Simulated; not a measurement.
## Sn₂SeS in 7 trial structures

Sn₂SeS was placed in 7 structures, taken from a database of computed structures, borrowed from other compounds or built from prototypes, and relaxed with PBEsol and then r2SCAN+rVV10, symmetry kept. Energies are static, from a final single point; gaps are the least over its mesh and special points. Computed values for non-magnetic cells; some structures come from databases, others from prototypes and may be hypothetical.

| start | ends in | volume (Å³/atom) | energy, r2SCAN+rVV10 (meV/atom) | gap, r2SCAN+rVV10 (eV) | shaken (PBEsol) |
| --- | --- | --- | --- | --- | --- |
| Cd2TeSe type (No. 156) | P3m1 | 32.12 | 241 | 0.79 | falls 154 meV |
| Na2CuP type (No. 63) | Cmcm | 27.60 | 227 | metal | falls 197 meV |
| Ca2NCl type (No. 166) | R-3m | 25.37 | 63 | 0.37 | returns (16 atoms) |
| database cell Pmc2_1 (8 atoms) | Pmc2_1 | 26.06 | 0 | unsettled | returns (16 atoms) |
| Li2IBr type (No. 156) | P3m1 | 32.11 | 241 | 0.78 | falls 154 meV |
| Ca2BrN type (No. 166) | R-3m | 25.37 | 63 | 0.37 | returns (16 atoms) |
| K2PAu type (No. 63) | Cmcm | 24.99 | 541 | metal | falls 54 meV |

Energies count from the lowest cell; the last column tells what a randomly displaced small cell does when relaxed without symmetry, which tests only the distortions that fit it.

Of the symmetric cells the lowest is the one started from database cell Pmc2_1 (8 atoms), which ends in Pmc2_1 (No. 26), 63 meV an atom below the next (Ca2NCl type (No. 166)). Other structures, not tried here, could lie lower.

The start from Ca2BrN type (No. 166) relaxes into the same structure as Ca2NCl type (No. 166). The start from Cd2TeSe type (No. 156) relaxes into the same structure as Li2IBr type (No. 156). The falls are PBEsol's, in meV an atom on the shaken cell's own mesh; a cell that falls isn't a minimum, and its place in the table may change once it distorts.

The cells in order of energy (the first three):
- database cell Pmc2_1 (8 atoms): Pmc2_1, 26.06 Å³ an atom. Around Sn lie 2 S at 2.66 Å and 1 Se at 2.77 Å; around Sn lie 1 S at 2.62 Å and 2 Se at 2.75 Å; around Se lie 3 Sn at 2.75–2.77 Å; around S lie 3 Sn at 2.62–2.66 Å.
- Ca2NCl type (No. 166): R-3m, 25.37 Å³ an atom. Around Sn lie 3 S at 2.90 Å and 3 Se at 2.98 Å; around Se lie 6 Sn at 2.98 Å; around S lie 6 Sn at 2.90 Å.
- Na2CuP type (No. 63): Cmcm, 27.60 Å³ an atom. Around Sn lie 2 S at 2.56–3.13 Å and 2 Se at 2.82 Å; around Se lie 4 Sn at 2.82 Å; around S lie 4 Sn at 2.56–3.13 Å.

The lowest symmetric cell:
```
CELL_PARAMETERS angstrom
4.04093 0.00000 0.00000
0.00000 4.53046 0.00000
0.00000 0.00000 11.38587
ATOMIC_POSITIONS crystal
Sn 0.00000 0.11100 0.61622
Sn 0.00000 0.88900 0.11622
Sn 0.50000 0.35207 0.37818
Sn 0.50000 0.64793 0.87818
Se 0.00000 0.76056 0.35427
Se 0.00000 0.23944 0.85427
S 0.50000 0.74000 0.65133
S 0.50000 0.26000 0.15133
```

Spin-orbit coupling is left out, which matters wherever the heavy atoms make up the band edges.

Wall time of the runs: r2SCAN+rVV10 single point (7 runs, 4 to 8 atoms), 15 to 62 s each on 2 threads; PBEsol relaxation (14 runs, 4 to 16 atoms), 17 s to 9.2 min each on 2 threads, plus one NVIDIA H100 GPU for 7 of the runs; r2SCAN+rVV10 relaxation (7 runs, 4 to 8 atoms), 33 s to 4.8 min each on 2 threads. They ran on 2 threads of AMD EPYC 7R13 (Zen 3), plus one NVIDIA H100 GPU for 7 of the runs. The times give a sense of scale, and aren't a controlled comparison. The hosts were shared, so the times are rough. The program was a development build.
